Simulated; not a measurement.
Nb₂OSe₂:
```yaml
crystal:
  lattice:
    - [4.13364, 0.00000, 0.00000]
    - [0.00000, 4.13364, 0.00000]
    - [0.00000, 0.00000, 33.00000]
  atoms:
    - { symbol: O, position: [0.00000, 0.00000, 0.50000] }
    - { symbol: Nb, position: [0.50000, 0.00000, 0.50000] }
    - { symbol: Nb, position: [0.00000, 0.50000, 0.50000] }
    - { symbol: Se, position: [0.50000, 0.50000, 0.55453] }
    - { symbol: Se, position: [0.50000, 0.50000, 0.44547] }
```
The layer is periodic in x and y and isolated along z.

Relaxed with PBE.

All from DFT-PBE with PAW potentials, unless another level is named. Give the electronic character.

metallic.

Next, the gap with spin–orbit coupling?

none.

And the work function?

4.76 eV.

Space group P4/mmm (V2Se2O-type). The layer was typed in or built on a layer type; whether it exists free-standing was not checked. The PBE relaxation kept the symmetry of its start. At this level the flat layer is dynamically unstable (imaginary phonons). The workflow began spin-polarised and lost its moments. Scalar-relativistic: spin–orbit coupling is off unless named, which matters more the heavier the elements.

Potentials: the later of the program's two PAW sets.
